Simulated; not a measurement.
MgS:
```
CELL_PARAMETERS angstrom
      0.00000     2.61486     2.61486
      2.61486     0.00000     2.61486
      2.61486     2.61486     0.00000
ATOMIC_POSITIONS crystal
  Mg 0.00000 0.00000 0.00000
  S  0.50000 0.50000 0.50000
```

Relaxed with PBE.

Give charges and volumes of the independent atoms from Bader basins, plane-wave PAW PBE.



```tsv
atom	Bader charge (e)	Bader volume (Å³)
Mg1	+1.67	5.9
S2	-1.67	29.8
```

Space group Fm-3m (rock salt). Symmetry was held in the PBE relaxation; phonons on a q-mesh show no instability.

Potentials: the later of the program's two PAW sets.
